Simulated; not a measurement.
## How far is this Zr2B from the hull?

Level of theory: DFT PBE, scalar-relativistic, plane waves, PAW. Settings: cutoff 420 eV, Γ-centred meshes spaced at most about 0.3 Å⁻¹, and about 0.25 Å⁻¹ or finer for metals (2π included), Gaussian smearing. No spin polarisation.

The zero of energy is the elements' standard structures at the same level; no fitted shifts are applied.

All energies are static (0 K, no zero-point motion).

The competitors are the elements and 3 reference phases of this chemical system (from databases or known types: ZrB, ZrB12, ZrB2), relaxed at the same level; other known phases may be missing.

The candidate was reached from: Mg2Ge type (Fm-3m).

```cif
data_structure
_symmetry_space_group_name_H-M 'Fm-3m'
_symmetry_Int_Tables_number 225
_cell_length_a 5.9284
_cell_length_b 5.9284
_cell_length_c 5.9284
_cell_angle_alpha 90.000
_cell_angle_beta 90.000
_cell_angle_gamma 90.000
_cell_volume 208.36
loop_
_atom_site_label
_atom_site_type_symbol
_atom_site_symmetry_multiplicity
_atom_site_Wyckoff_symbol
_atom_site_fract_x
_atom_site_fract_y
_atom_site_fract_z
_atom_site_occupancy
Zr1 Zr 8 c 0.25000 0.75000 0.75000 1
B1 B 4 a 0.00000 0.00000 0.00000 1
```

Question: Into what would it decompose?

Answer: Its formation energy is -0.208 eV/atom. The lowest competing mixture at this composition is this:

```csv
phase,space group,source,share of atoms,ΔE_f (eV/atom)
Zr,-,element,0.5000,-0.0009
ZrB2,P6/mmm (No. 191),Materials Project,0.5000,-1.019
```

The lowest database cell of Zr (-0.0009) lies slightly below the reference, hence the non-zero entry.

The mixture lies at -0.510 eV/atom, and the candidate lies 0.30 eV/atom above it. The candidate matches no cell in the subsets of the Crystallography Open Database and the Materials Project at hand. A phase this far over the hull is unlikely to be made. It has the anti-fluorite type.
